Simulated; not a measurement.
# BW: computed property card

BW:
```
CELL_PARAMETERS angstrom
      0.00000     2.23492     2.23492
      2.23492     0.00000     2.23492
      2.23492     2.23492     0.00000
ATOMIC_POSITIONS crystal
  B  0.00000 0.00000 0.00000
  W  0.50000 0.50000 0.50000
```

Space group Fm-3m (No. 225), rock salt; conventional cell a = 4.470 Å, b = 4.470 Å, c = 4.470 Å, α = 90.00°, β = 90.00°, γ = 90.00°.

Method: DFT-PBE with PAW potentials. The cell and atoms are relaxed at this level. Other levels are named where they apply.

**Cell and energy**

```
Item                                                           Value
-----------------------------------------------------  -------------
Volume per atom                                             11.16 Å³
Density                                                  14.48 g/cm³
Formation energy from the elements (no fitted shifts)  -0.15 eV/atom
```

**Electronic structure**

```
Item                                                                        Result
------------------------------------  --------------------------------------------
Electronic character                                             metallic (no gap)
Density of states at the Fermi level  0.52 states/eV per atom (mean over ±0.08 eV)
Gap with spin–orbit coupling                                       none (metallic)
```

**Mechanics**

```
Quantity                             Result
----------------------------------  -------
Bulk modulus (Birch–Murnaghan fit)  304 GPa
Pressure derivative B′                  4.2
```

The start of the workflow was typed in or built on a structure type; neither database checked (COD, Materials Project) lists it. COD files the formula under space group No. 141. Its standing as an ambient phase is unchecked. The PBE relaxation kept the symmetry of its start; its stability against distortions is not shown here. The run is not spin-polarised. The volume moved by -18 % from the start of the relaxation. The references are the lowest solids computed at this level, not always the standard phases. Spin–orbit coupling is left out wherever it is not named.

Potentials: the earlier of the program's two PAW sets.
